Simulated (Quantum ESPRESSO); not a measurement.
# Moving one atom in NBSi2Ge4

The results below are calculated, not measured. They come from pw.x of Quantum ESPRESSO 7.5, a plane-wave density functional program, with PseudoDojo standard norm-conserving files (v0.5 for PBE, v0.4.1 for LDA and PBEsol). The cells are made up: elements, strain and atom displacements were drawn at random, and nothing was relaxed. There is no spin polarisation, spin-orbit coupling or dispersion term.

The cell has 8 sites of a zincblende or diamond lattice. Sites 1 to 4 hold N B Si Si; sites 5 to 8 hold Ge Ge Ge Ge. Cell vectors in Å: (5.748, 0.000, 0.000); (0.000, 5.748, 0.000); (0.000, 0.000, 5.748). Settings: PBE, cutoff 1143 eV, 6 x 6 x 6 k mesh shifted by half a step, Fermi-Dirac smearing of 0.1 eV.

Each run shifts the Ge atom on site 6 along z and leaves all else fixed. Site 3 is one of its nearest neighbours. E is the free energy of the cell above the lowest run shown.

| run | shift (Å) | Fz on site 6 (eV/Å) | Fz on site 3 (eV/Å) | P (GPa) | E (meV) |
| --- | --- | --- | --- | --- | --- |
| 1 | -0.1268 | 0.284 | -0.906 | -11.92 | 2.4 |
| 2 | -0.0553 | -0.216 | -0.689 | -11.93 | 0.0 |
| 4 | -0.0272 | -0.411 | -0.609 | -11.92 | 8.8 |
| 5 | 0.0714 | -1.071 | -0.355 | -11.80 | 82.2 |
| 6 | 0.0977 | -1.238 | -0.296 | -11.75 | 112.6 |
| 7 | 0.1222 | -1.390 | -0.244 | -11.70 | 144.8 |
| 3 | -0.0393 | ? | ? | ? | ? |

A rerun of one of these cells at 1437 eV and k mesh 8 x 8 x 8 moved values by no more than 0.002 eV in the cell's energy, 0.02 GPa in stress and 0.013 eV/Å in force.

## Worked fit

A parabola through the six runs shown gives Fz on site 6 = -0.596 - 6.73 u + 1.7 u² eV/Å, with u in Å and a scatter of 0.003 eV/Å. Minus the slope, 6.73 ± 0.07 eV/Å², is this atom's force constant along z at u = 0, with its periodic images moving too. The fitted force vanishes at u = -0.087 Å, where the energy should be lowest along this line. The error is the larger of the fit's own and the change that a cubic makes, rounded up.

## Withheld run

Question: what Fz on site 6 should run 3 give?

The fit gives -0.329 eV/Å. The calculation gave -0.327 eV/Å.

| run | shift (Å) | Fz on site 6 (eV/Å) | Fz on site 3 (eV/Å) | P (GPa) | E (meV) |
| --- | --- | --- | --- | --- | --- |
| 3 | -0.0393 | -0.327 | -0.643 | -11.93 | 4.3 |